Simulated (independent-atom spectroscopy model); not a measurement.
X-ray reflectivity of NiO / InP

Calculated: specular X-ray reflectivity by Parratt recursion with Névot-Croce roughness and Henke factors; no beam divergence or background; θ is the grazing angle of incidence, not 2θ. Photon energy 8047.8 eV; layers from the top.

```tsv
layer	density (g/cm³)	thickness (nm)	roughness of its top (nm)
NiO	5.92	9.87	0.38
InP	4.81	substrate	0.21
```

(θ (°), log₁₀ R): (0.100, 0.00), (0.150, -0.01), (0.200, -0.01), (0.250, -0.02), (0.300, -0.10), (0.350, -0.48), (0.400, -0.90), (0.450, -1.37), (0.500, -1.85), (0.550, -2.15), (0.600, -2.21), (0.650, -2.22), (0.700, -2.29), (0.750, -2.42), (0.800, -2.63), (0.850, -2.88), (0.900, -3.14), (0.950, -3.29), (1.000, -3.29), (1.050, -3.25), (1.100, -3.24), (1.150, -3.31), (1.200, -3.44), (1.250, -3.63), (1.300, -3.87), (1.350, -4.07), (1.400, -4.11), (1.450, -4.04), (1.500, -3.98), (1.550, -3.98), (1.600, -4.04), (1.650, -4.18), (1.700, -4.39), (1.750, -4.63), (1.800, -4.81), (1.850, -4.78), (1.900, -4.67), (1.950, -4.60), (2.000, -4.59), (2.050, -4.67)

The reflectivity stays below one half from 0.35° on. Away from its ends the grid shows 3 minima deeper than 0.02 in log₁₀ R, and log₁₀ R is -4.7 at 2.05°.
